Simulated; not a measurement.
ZrPbO₃ (cubic perovskite) was relaxed and computed twice (plane waves, PAW), once with LDA and once with PBEsol.

```csv
,run 1,run 2
cell,"a = b = c = 4.1413 Å, α = β = γ = 90.00°","a = b = c = 4.108 Å, α = β = γ = 90.00°"
gap (eV),2.34,2.36
ΔH_f (eV/atom),-2.43,-2.53
B₀ by P(V) fit (GPa),169,181
K_Hill (GPa),169,182
G_Hill (GPa),82.1,86.0
ε∞,6.96,6.94
"highest Γ mode, no LO–TO term (cm⁻¹)",550,577
electron conductivity mass (mₑ),0.26,0.26
Θ_D (K),437,445
```

Q: Which run used which functional?

A: Run 1 is PBEsol, run 2 is LDA.

Standing as an ambient phase not checked: ZrPbO3, cubic perovskite. Unstable at this level: ZrPbO3, cubic perovskite with PBEsol; ZrPbO3, cubic perovskite with LDA. All cells were relaxed under the symmetry of their starts (and spin orders); stability against distortions was not tested throughout. Rows with no word on spin ran without spin polarisation. Scalar-relativistic: spin–orbit coupling is off unless named, which matters more the heavier the elements.

Potentials: the later of the program's two PAW sets.

The program is a plane-wave DFT code.

Formation energies count from the lowest solids of the elements computed at the same level, not from gases.
